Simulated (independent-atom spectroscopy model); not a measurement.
X-ray reflectivity of Rh / HfO₂ / MgO

Model calculation of the specular X-ray reflectivity by Parratt recursion with Névot-Croce roughness and Henke factors; no beam divergence or background; θ is the grazing angle of incidence, not 2θ. Photon energy 6930.3 eV; layers from the top.

```
layer  density (g/cm³)  thickness (nm)  roughness of its top (nm)
   Rh             12.3            6.42                       0.24
 HfO₂             8.76            23.1                       0.79
  MgO             3.58       substrate                       0.23
```

(θ (°), log₁₀ R): (0.090, -0.02), (0.130, -0.02), (0.170, -0.03), (0.210, -0.04), (0.250, -0.05), (0.290, -0.06), (0.330, -0.07), (0.370, -0.09), (0.410, -0.11), (0.450, -0.18), (0.490, -0.31), (0.530, -0.37), (0.570, -0.58), (0.610, -0.64), (0.650, -0.75), (0.690, -1.04), (0.730, -1.19), (0.770, -1.25), (0.810, -1.55), (0.850, -1.96), (0.890, -1.91), (0.930, -2.00), (0.970, -2.46), (1.010, -2.47), (1.050, -2.19), (1.090, -2.29), (1.130, -2.57), (1.170, -2.43), (1.210, -2.26), (1.250, -2.36), (1.290, -2.65), (1.330, -2.64), (1.370, -2.50), (1.410, -2.59), (1.450, -2.94), (1.490, -3.06), (1.530, -2.86), (1.570, -2.92), (1.610, -3.29), (1.650, -3.46), (1.690, -3.15), (1.730, -3.14), (1.770, -3.45), (1.810, -3.61), (1.850, -3.30), (1.890, -3.23), (1.930, -3.46), (1.970, -3.71), (2.010, -3.47), (2.050, -3.35), (2.090, -3.52), (2.130, -3.87), (2.170, -3.74), (2.210, -3.55), (2.250, -3.65), (2.290, -4.02), (2.330, -4.04), (2.370, -3.77), (2.410, -3.78), (2.450, -4.11)

The reflectivity stays below one half from 0.49° on. Away from its ends the grid shows 10 minima deeper than 0.02 in log₁₀ R, and log₁₀ R is -4.1 at 2.45°.
